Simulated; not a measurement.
Relaxed TlI (CsCl type):

```yaml
crystal:
  lattice:
    - [4.13681, 0.00000, 0.00000]
    - [0.00000, 4.13681, 0.00000]
    - [0.00000, 0.00000, 4.13681]
  atoms:
    - { symbol: Tl, position: [0.00000, 0.00000, 0.00000] }
    - { symbol: I, position: [0.50000, 0.50000, 0.50000] }
```

Method: PBEsol (plane waves to 420 eV, PAW, scalar-relativistic). k mesh 7×7×7 (Γ-centred), Fermi-Dirac smearing 0.05 eV. Spin-orbit coupling is left out, though I and Tl are heavy. TlI was relaxed with its symmetry unable to fall.

One atom of the cell was then moved (with its periodic images), all else fixed, and the forces (eV/Å) came out as:

```csv
atom,Fx,Fy,Fz
Tl1,-0.185,-0.185,-0.185
I2,0.185,0.185,0.185
```

With two atoms only their relative shift counts; take Tl1 as fixed.

Q: Which atom was moved, and by which vector (Å)?

A: I2, by (-0.25, -0.25, -0.25), 0.43 Å in all.

(For displaced atoms, the force is minus the slope of the energy, and its curvature is a force constant, which sets phonon frequencies.)
